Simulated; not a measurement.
Relaxed Ba (bcc, W type):

```
Ba
1.0
   -5.02120     5.02120     5.02120
    2.51060    -2.51060     2.51060
    2.51060     2.51060    -2.51060
Ba
2
Direct
  0.00000   0.00000   0.00000
  0.50000   0.00000   0.00000
```

In each cell atom 2 (Ba, nearest neighbour Ba at 4.348 Å; its periodic images, 4.3 Å or more away, move with it) moves by s·(1.000, 0.000, 0.000) (along Cartesian x), the rest being held.

These are PBE (plane waves to 420 eV, PAW, scalar-relativistic) values and carry that method's errors. k mesh 11×11×11 (Γ-centred), Fermi-Dirac smearing 0.05 eV. With partly filled bands, energies and forces of such displacements shift with the k mesh and the smearing. F∥ is the force on the atom along that direction. Ba was relaxed with its symmetry unable to fall. The relaxation of Ba began in Cmcm and ended in this group.

```tsv
s (Å)	F∥ (eV/Å)
-1.300	0.396
-1.040	0.437
-0.780	0.433
-0.520	0.336
-0.260	0.176
0.000	0.000
0.260	-0.176
0.520	-0.336
0.780	-0.433
1.040	-0.437
1.300	-0.396
```

Question: What is the force constant k = d²E/ds² of this move at s = 0?

Answer: 0.69 eV/Å². The forces along the line at the two nearest points give (0.176 − (-0.176)) / (2·0.260) = 0.68 eV/Å²; the next pair corrects for the finite step.

(A displaced cell: forces are minus the slopes of the energy, force constants its curvatures, and phonons follow from these.)
